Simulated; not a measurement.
ZrTa (Cmcm) was relaxed and computed twice (plane waves, PAW), once with PBEsol and once with r²SCAN.

```csv
,run 1,run 2
cell,"a = 2.9110 Å, b = 11.2974 Å, c = 4.8607 Å, α = 90.00°, β = 90.00°, γ = 90.00°","a = 2.9530 Å, b = 11.4381 Å, c = 4.8932 Å, α = β = γ = 90.00°"
ΔH_f (eV/atom),0.20,0.20
B₀ by P(V) fit (GPa),140,134
```

Task: Which run used which functional?

Result: Run 1 is PBEsol, run 2 is r²SCAN.

Typed or built starts, not in the databases checked: ZrTa, Cmcm (Zr on 4c, Ta on 4c). All cells were relaxed under the symmetry of their starts (and spin orders); stability against distortions was not tested throughout. Rows with no word on spin ran without spin polarisation. Scalar-relativistic: spin–orbit coupling is off unless named, which matters more the heavier the elements.

Potentials: the earlier of the program's two PAW sets. The files were generated under PBE; for other functionals the program regenerates the frozen cores, and for LDA and PBEsol the local potential too.

The program is a plane-wave DFT code.

Formation energies count from the lowest solids of the elements computed at the same level, not from gases.
